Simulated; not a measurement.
DFT+U series on Fe (Fmmm)

The geometry is a structure from the Materials Project, held fixed and not relaxed.

Common settings: r²SCAN, 14×14×14 k mesh, Fermi–Dirac smearing of 0.1 eV. PAW means the program on its default frozen-core files; LAPW is all-electron LAPW. Site moments are integrated in spheres about the atoms, whose radii differ between the methods.

Input of the first run:

```yaml
crystal:
  lattice:
    - [0.0, 1.9417396906, 1.9651051623]
    - [1.4984397099, 0.0, 1.9651051623]
    - [1.4984397099, 1.9417396906, 0.0]
  atoms:
    - { symbol: Fe, position: [0.0, 0.0, 0.0], spin: 3.0 }
magnetization:
  spin_polarized: true
kpoints:
  mp_grid: { grid: [14, 14, 14] }
scf:
  occupations: { method: fermi_dirac, width: 0.1 }
hamiltonian:
  xc: r2scan
  pseudopotentials: { kind: paw }
output:
  forces: true
  stress: true
  eigenvalues: true
  hubbard: { sites: [{ species: Fe, l: d }] }
  populations: true
  write_density: true
  write_potential: true
  elf: true
  volumetric_format: npy
```

Command: `dft run input.yaml --threads 1 --pin off --max-ram 3072MiB --backend cpu --events-out ev --progress --plain --runs-dir out`

The input for «U = 1.5 eV on Fe d» by LAPW differs from it in these lines, output keys apart:

```diff
-  pseudopotentials: { kind: paw }
+  pseudopotentials: { kind: all_electron, lapw: { basis_error: 0.001 } }
+  hubbard: { sites: [{ species: Fe, l: d, u_eff: 1.5 }] }
```

U is Dudarev's effective value on Löwdin-orthogonalised free-atom orbitals with fully localised double counting, unless a row says otherwise (a row with U and J takes Liechtenstein's form); the search for lower states is left at its default. Gaps are Kohn–Sham gaps on the k mesh over both spins.

Without U, PAW counts the shell on its file's own orbitals, so that entry can be offset from the others.

| run | largest site moment PAW (μB) | largest site moment LAPW (μB) | gap PAW (eV) | gap LAPW (eV) | Fe d electrons PAW | electrons LAPW | P PAW (GPa) | P LAPW (GPa) |
| --- | --- | --- | --- | --- | --- | --- | --- | --- |
| no U | 2.73 | 2.72 | metal | metal | 6.83 | 6.79 | 5.0 | 5.0 |
| U = 1.5 eV on Fe d | 2.92 | 2.90 | metal | metal | 6.76 | 6.75 | 13.0 | 13.1 |
| U = 3 eV on Fe d | 2.97 | 2.95 | metal | metal | 6.74 | 6.74 | 18.4 | 19.2 |
| U = 4.5 eV on Fe d | 2.90 | 3.04 | metal | metal | 6.75 | 6.68 | 37.1 | 35.6 |

PAW and LAPW ended in different states for: U = 4.5 eV on Fe d. With U on an open shell several self-consistent fillings exist, and such rows don't measure the error of the PAW files.

Give the eigenvalues of the occupation matrix of Fe d for «U = 1.5 eV on Fe d» by PAW.

Majority spin: 0.97, 0.97, 0.98, 0.98, 0.99. Minority spin: 0.25, 0.31, 0.38, 0.44, 0.49.

The PAW files were made with PBE; the program remakes their cores once for the run's functional and then keeps them frozen. In at least one run the program's final test of stability wasn't made or came to no verdict. r²SCAN is known to give itinerant transition metals moments and polarisation energies that are too large. These are results for the start and cell typed. The real compound can order otherwise, in a larger cell, or not at all, since semilocal functionals at zero temperature often overstate magnetism. Left out because it didn't converge or finish: PAW, U = 7 eV on Fe d.

Run times: 8 timed runs behind this took 47 s to 14 min of wall time each (median 2.3 min), on one thread of Intel Xeon Platinum 8259CL (Skylake/Cascade Lake). The hosts were shared with other jobs. The program was a development build.
